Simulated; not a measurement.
A starting guess for Ag:

```
CELL_PARAMETERS angstrom
     -2.54368     2.54368     1.38786
      2.54368    -2.54368     1.38786
      2.54368     2.54368    -1.38786
ATOMIC_POSITIONS crystal
  Ag 0.00000 0.00000 0.00000
  Ag 0.75000 0.25000 0.50000
```

**Question.** What pressure does PBE in a plane-wave PAW code find here?

**Answer.** 9.4 GPa.

**Question.** Cell and atoms are relaxed under the start's symmetry. What changes?

**Answer.** The volume grows by 10.0 % and the energy changes by -57 meV/atom; space group I4_1/amd. Structure at the end of this first relaxation, on a 13×13×13 k-mesh:
```
CELL_PARAMETERS angstrom
     -2.66048     2.66048     1.39535
      2.66048    -2.66048     1.39535
      2.66048     2.66048    -1.39535
ATOMIC_POSITIONS crystal
  Ag 0.00000 0.00000 0.00000
  Ag 0.75000 0.25000 0.50000
```

The start of the workflow was typed in or built on a structure type; neither database checked (COD, Materials Project) lists it. It is not the phase usual at ambient conditions (space group No. 225). Symmetry was held in the PBE relaxation; its stability against distortions is not shown here. The run is not spin-polarised.

Potentials: the later of the program's two PAW sets.
